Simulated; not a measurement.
With plane-wave PAW PBE, C in the cubic phase (Fd-3m; C on 8b, C on 32e, C on 96g) relaxes to a = 9.640 Å. C on 8b has 4 nearest neighbours from 1.53 Å (tetrahedral); C on 32e has 4 nearest neighbours from 1.53 Å (tetrahedral); C on 96g has 4 nearest neighbours from 1.55 Å (tetrahedral).

It is gapped at this level: 3.76 eV (indirect). The valence maximum lies at L and the conduction minimum at Γ. The hole mass is 0.54, 0.54, 2.9 mₑ (principal values).

An equation-of-state fit gives a bulk modulus of 371 GPa.

The start of the workflow was typed in or built on a structure type. Its sites differ from those of the usual phase in this space group: another stacking or structure type. The cell was relaxed with PBE under the symmetry of its start; whether a distortion lowers the energy is not shown.

Potentials: the later of the program's two PAW sets.
